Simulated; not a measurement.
Zr2CN:
```
Zr2CN
1.0
    1.64377     0.94903     5.37454
   -1.64377     0.94903     5.37454
    0.00000    -1.89806     5.37454
Zr C N
2 1 1
Direct
  0.74907   0.74907   0.74907
  0.25093   0.25093   0.25093
  0.00000   0.00000   0.00000
  0.50000   0.50000   0.50000
```

Relaxed with r²SCAN. Special points in fractions of this cell's reciprocal vectors: Γ (0.000, 0.000, 0.000); T (0.500, 0.500, 0.500); H2 (0.813, 0.187, 0.500); H0 (0.500, -0.187, 0.187); L (0.500, 0.000, 0.000); S0 (0.344, -0.344, 0.000); S2 (0.656, 0.000, 0.344); F (0.500, 0.000, 0.500).

Q: List the band energies nearest the Fermi level at these points for the unnamed program at the r²SCAN level (PAW).

A: In eV from the Fermi level; about four levels below and three above (degenerate sets whole), none deeper than 8.9 eV; points with the same levels are listed once.

| k | below | above |
|---|---|---|
| Γ | -4.93 -4.93 -1.33 -1.10 -1.10 | 0.23 0.24 0.24 |
| T | -4.30 -4.30 -2.87 -2.87 | 1.32 1.60 1.60 |
| H2 | -4.64 -3.83 -3.77 -3.27 | 1.08 1.53 3.29 |
| L | -4.38 -3.57 -2.82 -0.02 | 0.77 4.12 4.27 |
| S0 | -4.65 -3.87 -3.72 -3.29 | 1.10 2.19 2.48 |
| F | -3.48 -2.78 -1.90 -1.74 | 3.74 3.76 3.77 |

Space group R-3m. The first step of the workflow began from a Materials Project structure, measured or hypothetical; the Crystallography Open Database copy checked does not list it. Whether it is the stable phase at ambient conditions was not checked. The r²SCAN relaxation kept the symmetry of its start; whether a distortion lowers the energy is not shown. The run is not spin-polarised. With an odd number of electrons in the cell and no spin polarisation, the count alone makes it a metal. Scalar-relativistic: spin–orbit coupling is off unless named, which matters more the heavier the elements.

Potentials: the later of the program's two PAW sets.
